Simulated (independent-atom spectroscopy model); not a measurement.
Simulated microprobe data: single-scattering Monte Carlo (8000 tracks, Dirac elastic cross sections, Joy-Luo stopping), k-ratios against notional pure-element standards, absorption on the way out, no fluorescence or Coster-Kronig feeding. H to Be give no line.

Q: At 15 keV and take-off angle 40° a compound of density 8.454 g/cm³ gives the k-ratios Tb Lα 0.422, In Lα 0.524. It holds only these elements. What is its simplest formula?

A: The composition follows by iterating the matrix correction: Tb₃In₅, with mass fractions Tb 45.4 %, In 54.6 %. The matrix corrections, mass fraction over k-ratio, are Tb 1.08, In 1.04; the escaping fractions of the generated X-rays are Tb 0.93, In 0.84.

Run: 0.61 s of CPU time on 1 thread of Intel(R) Xeon(R) Processor @ 2.60GHz (shared host), peak memory 0.87 GiB. The time includes the standards where they had not yet been cached.
